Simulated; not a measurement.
GeSe:
```yaml
crystal:
  lattice:
    - [8.63514, 0.00000, 0.00000]
    - [0.00000, 3.77104, 0.00000]
    - [0.00000, 0.00000, 6.00634]
  atoms:
    - { symbol: Ge, position: [0.51348, 0.25000, 0.75980] }
    - { symbol: Ge, position: [0.01348, 0.25000, 0.74020] }
    - { symbol: Ge, position: [0.48652, 0.75000, 0.24020] }
    - { symbol: Ge, position: [0.98652, 0.75000, 0.25980] }
    - { symbol: Se, position: [0.82701, 0.25000, 0.08573] }
    - { symbol: Se, position: [0.32701, 0.25000, 0.41427] }
    - { symbol: Se, position: [0.17299, 0.75000, 0.91427] }
    - { symbol: Se, position: [0.67299, 0.75000, 0.58573] }
```

Relaxed with r²SCAN. Special points in fractions of this cell's reciprocal vectors: Γ (0.000, 0.000, 0.000); X (0.500, 0.000, 0.000); S (0.500, 0.500, 0.000); Y (0.000, 0.500, 0.000); Z (0.000, 0.000, 0.500); U (0.500, 0.000, 0.500); R (0.500, 0.500, 0.500); T (0.000, 0.500, 0.500).

**Question.** List the band energies nearest the valence-band maximum at these points for r²SCAN in a plane-wave PAW code.

**Answer.** In eV from the valence-band maximum; about four levels below and three above (degenerate sets whole), none deeper than 8.9 eV; points with the same levels are listed once.

| k | below | above |
|---|---|---|
| Γ | -1.79 -1.73 -1.18 0.00 | 1.60 1.98 2.06 |
| X | -1.48 -1.48 -0.30 -0.30 | 1.10 1.10 2.52 2.52 |
| S | -2.51 -2.51 -2.51 -2.51 | 1.05 1.05 1.05 1.05 |
| Y | -2.86 -2.86 -2.17 -2.17 | 2.04 2.04 2.24 2.24 |
| Z | -1.70 -1.70 -1.27 -1.27 | 0.86 0.86 1.77 1.77 |
| U | -1.48 -1.48 -1.39 -1.39 | 0.81 0.81 2.26 2.26 |
| R | -1.70 -1.70 -1.70 -1.70 | 2.43 2.43 2.43 2.43 |
| T | -2.03 -2.03 -1.70 -1.70 | 1.00 1.00 2.19 2.19 |

Space group Pnma. The r²SCAN relaxation kept the symmetry of its start. The volume moved by 50 % from the start of the relaxation. Scalar-relativistic: spin–orbit coupling is off unless named, which matters more the heavier the elements.

Potentials: the later of the program's two PAW sets.
